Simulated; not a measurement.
**Question.** Te2Ru in space group Pnnm (No. 58; Ru on 2a, Te on 4g) is relaxed with PBE in a plane-wave PAW code. What lattice parameters of the conventional cell result?

**Answer.** a = 5.347 Å, b = 6.467 Å, c = 4.068 Å.

**Question.** Give the free coordinates with the occupied sites.

**Answer.** In one choice of origin and axes:

```csv
atom,site,symmetry,x,y,z
Ru,2a,..2/m,0.0000,0.0000,0.0000
Te,4g,..m,0.2216,0.3665,0.0000
```

**Question.** Is it a metal or does it have a gap at this level?

**Answer.** A gap of 0.28 eV, indirect.

The workflow started from an entry of the Crystallography Open Database (COD), which files this formula under 2 space groups. Whether it is the stable phase at ambient conditions was not checked. The PBE relaxation kept the symmetry of its start; whether a distortion lowers the energy is not shown. The run is not spin-polarised. Spin–orbit coupling is left out wherever it is not named.

Potentials: the later of the program's two PAW sets.
